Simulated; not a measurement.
The relaxed structure here is a generated cell of La: the first start was made by placing the elements on the sites of a structure type, and the end was not matched to a known phase here, so it may be hypothetical. Known forms of La include space group No. 194.

One stationary structure of La. These are PBE (plane waves to 420 eV, PAW, scalar-relativistic) values and carry that method's errors.

```
CELL_PARAMETERS angstrom
      3.64250     0.00000     0.00000
      0.00000     5.80949     0.00000
     -1.81661     0.00000     7.01039
ATOMIC_POSITIONS crystal
  La 0.43706 0.75000 0.87433
  La 0.56294 0.25000 0.12567
  La 0.81423 0.25000 0.62868
  La 0.18577 0.75000 0.37132
```

Task: Find the space group and the Wyckoff positions (tolerance 0.01 Å).

Result: Space group Cmcm (No. 63); a = 3.6425 Å, b = 14.0208 Å, c = 5.8095 Å, α = β = γ = 90.00°

| atom | site | symmetry | x | y | z |
|---|---|---|---|---|---|
| La | 4c | m2m | 0.0000 | 0.4373 | 0.2500 |
| La | 4c | m2m | 0.0000 | 0.1856 | 0.2500 |

Task: Give the shortest distances between elements (the closest pairs, up to four, under 3.6 Å).

Result: La–La 3.40 Å.

| Property | Value |
|---|---|
| Volume per atom | 37.09 Å³ |
| Band gap | no gap (metallic) |
| Density of states at the Fermi level | about 1.5 states/eV/atom (0.05 eV Fermi–Dirac broadening, 13×8×7 k-mesh) |

No spin polarisation in the result.

It was reached from a disturbed copy of a Ia-3 (No. 206) cell (AFLOW prototype A_cI16_206_c (as in Si)), against which it lies -0.61 eV/atom.
